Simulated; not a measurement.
Input and command of a calculation (plane waves; scalar-relativistic PAW potentials unless the input names others):

```yaml
crystal:
  lattice:
    - [3.8790859733, 0.0, 0.0]
    - [0.0, 3.8790859733, 0.0]
    - [0.0, 0.0, 11.2918144306]
  atoms:
    - { symbol: Sr, position: [0.0, 0.5, 0.2092436445] }
    - { symbol: Sr, position: [0.5, 0.0, 0.7907563555] }
    - { symbol: Mg, position: [0.0, 0.5, 0.5621563168] }
    - { symbol: Mg, position: [0.5, 0.0, 0.4378436832] }
    - { symbol: Pt, position: [0.0, 0.0, 0.0] }
    - { symbol: Pt, position: [0.5, 0.5, 0.0] }
basis:
  ecutwfc: 420
kpoints:
  mp_grid: { grid: [1, 1, 1] }
hamiltonian:
  xc: pbe
scf:
  occupations: { method: gaussian, width: 0.1 }
  max_iter: 80
output:
  forces: true
  eigenvalues: true
  stress: true
```

```bash
dft run input.yaml --threads 1 --pin off --max-ram 2560MiB --backend cpu --events-out ev --progress --plain --runs-dir out
```

Abridged log:
```
Basis set: ecut = 420 eV, 3349 PW (Γ), exchange–correlation on 54×54×160 points (8 copies of the dense FFT grid, shifted against one another)
Bands: 46, of which v1, the nominal top of the filled ones, is band 38 counted from 1 (37 counted from 0)
Symmetry: 16 space group operations
k-points: 1
SCF iter   1: F=—  HF=-35987.532522 eV  |F-HF|=—  |Δ(HF+E_count)|=         —  Δρ=4.35e-2  dr2=8.30e0  ethr=1.77e-3  ⟨swp⟩=7.0  Hψ=200  notcnv=0
SCF iter   2: F=—  HF=-35986.088778 eV  |F-HF|=—  |Δ(HF+E_count)|=    1.44e0  Δρ=5.04e-2  dr2=1.10e1  ethr=1.77e-3  ⟨swp⟩=4.0  Hψ=81  notcnv=0  defer=2
SCF iter   3: F=—  HF=-35985.996017 eV  |F-HF|=—  |Δ(HF+E_count)|=   9.28e-2  Δρ=3.23e-2  dr2=4.09e0  ethr=1.77e-3  ⟨swp⟩=3.0  Hψ=58  notcnv=0  defer=2
SCF iter   4: F=—  HF=-35985.627518 eV  |F-HF|=—  |Δ(HF+E_count)|=   3.68e-1  Δρ=3.79e-2  dr2=6.98e0  ethr=1.77e-3  ⟨swp⟩=3.0  Hψ=54  notcnv=0  defer=2
SCF iter   5: F=—  HF=-35985.656887 eV  |F-HF|=—  |Δ(HF+E_count)|=   2.94e-2  Δρ=5.21e-2  dr2=1.27e1  ethr=1.77e-3  ⟨swp⟩=3.0  Hψ=58  notcnv=0  defer=2
SCF iter   6: F=—  HF=-35985.392181 eV  |F-HF|=—  |Δ(HF+E_count)|=   2.65e-1  Δρ=1.14e-2  dr2=5.18e-1  ethr=1.77e-3  ⟨swp⟩=4.0  Hψ=57  notcnv=0  defer=2
SCF iter   7: F=—  HF=-35985.392034 eV  |F-HF|=—  |Δ(HF+E_count)|=   1.48e-4  Δρ=1.14e-2  dr2=5.35e-1  ethr=6.81e-4  ⟨swp⟩=1.0  Hψ=54  notcnv=0  defer=2
SCF iter   8: F=—  HF=-35985.458024 eV  |F-HF|=—  |Δ(HF+E_count)|=   6.60e-2  Δρ=3.45e-2  dr2=5.59e0  ethr=6.81e-4  ⟨swp⟩=1.0  Hψ=44  notcnv=0  defer=2  recentre
SCF iter   9: F=—  HF=-35985.393355 eV  |F-HF|=—  |Δ(HF+E_count)|=   6.47e-2  Δρ=1.31e-2  dr2=8.14e-1  ethr=6.81e-4  ⟨swp⟩=1.0  Hψ=54  notcnv=0  defer=2
SCF iter  10: F=—  HF=-35985.383372 eV  |F-HF|=—  |Δ(HF+E_count)|=   9.98e-3  Δρ=2.00e-3  dr2=1.86e-2  ethr=6.81e-4  ⟨swp⟩=1.0  Hψ=44  notcnv=0  defer=2
SCF iter  11: F=—  HF=-35985.383125 eV  |F-HF|=—  |Δ(HF+E_count)|=   2.47e-4  Δρ=1.27e-4  dr2=8.27e-5  ethr=2.45e-5  ⟨swp⟩=1.0  Hψ=44  notcnv=0  defer=2
SCF iter  12: F=—  HF=-35985.383041 eV  |F-HF|=—  |Δ(HF+E_count)|=   8.47e-5  Δρ=4.80e-5  dr2=1.06e-5  ethr=1.09e-7  ⟨swp⟩=2.0  Hψ=66  notcnv=0  defer=2
SCF iter  13: F=—  HF=-35985.383040 eV  |F-HF|=—  |Δ(HF+E_count)|=   4.98e-7  Δρ=4.43e-5  dr2=9.06e-6  ethr=1.39e-8  ⟨swp⟩=1.0  Hψ=44  notcnv=0  defer=2
SCF iter  14: F=—  HF=-35985.383040 eV  |F-HF|=—  |Δ(HF+E_count)|=   1.62e-7  Δρ=1.14e-5  dr2=6.02e-7  ethr=1.19e-8  ⟨swp⟩=1.0  Hψ=44  notcnv=0  defer=2
SCF iter  15: F=-35985.383040 eV  HF=-35985.383040 eV  |F-HF|=8.59e-10  |Δ(HF+E_count)|=   1.37e-8  Δρ=6.41e-7  dr2=1.13e-9  ethr=1.32e-10  ⟨swp⟩=12.0  Hψ=218  notcnv=0
SCF 1 converged in 15 iterations: F = -35985.383040 eV  dr2 = 1.13e-9
SCF converged after 15 iterations
Free energy (F): -35985.383040 eV
Harris-Foulkes:  -35985.383040 eV  (|F-HF|=8.59e-10)
Internal energy: -35985.280406 eV  (E = F + TS)
E sigma→0 (E₀):  -35985.331723 eV
Entropy (-TS):   -0.102634 eV (-17.106 meV/atom)
Fermi energy:    9.245709 eV
--- Forces (eV/Å), atoms counted from 1 ---
  atom   1  Sr     0.00000000     0.00000000    -0.22344069
  atom   2  Sr     0.00000000     0.00000000     0.22344069
  atom   3  Mg     0.00000000     0.00000000     1.70325253
  atom   4  Mg     0.00000000     0.00000000    -1.70325253
  atom   5  Pt     0.00000000     0.00000000     0.00000000
  atom   6  Pt     0.00000000     0.00000000     0.00000000
--- Stress (GPa, compression-positive) ---
       -6.705359       0.000000       0.000000
        0.000000      -6.705359       0.000000
        0.000000       0.000000      21.794375
  P = ⅓ Tr σ = 2.7946 GPa (27.946 kbar)
```

Problem. What is wrong with this input?

Solution. The fault is one k-point for a small cell (kpoints.mp_grid.grid: [10, 10, 4] → [1, 1, 1], the first being the value of the sound run). Setting it back cures it. The run converged all the same, with an energy at zero smearing 274 meV/atom below the reference's, pressure 2.79 GPa, largest force 1.703 eV/Å, gap on the mesh 0.06 eV, so convergence alone doesn't show that an input is right. A reference run on usual settings, whose relaxation ended at this geometry, converged, and the end of its own relaxation has pressure 0.00 GPa, largest force 0.001 eV/Å, no gap on the mesh.

It took 1.4 s on 1 thread of Arm Neoverse V1, on a shared host, peak memory 0.31 GiB.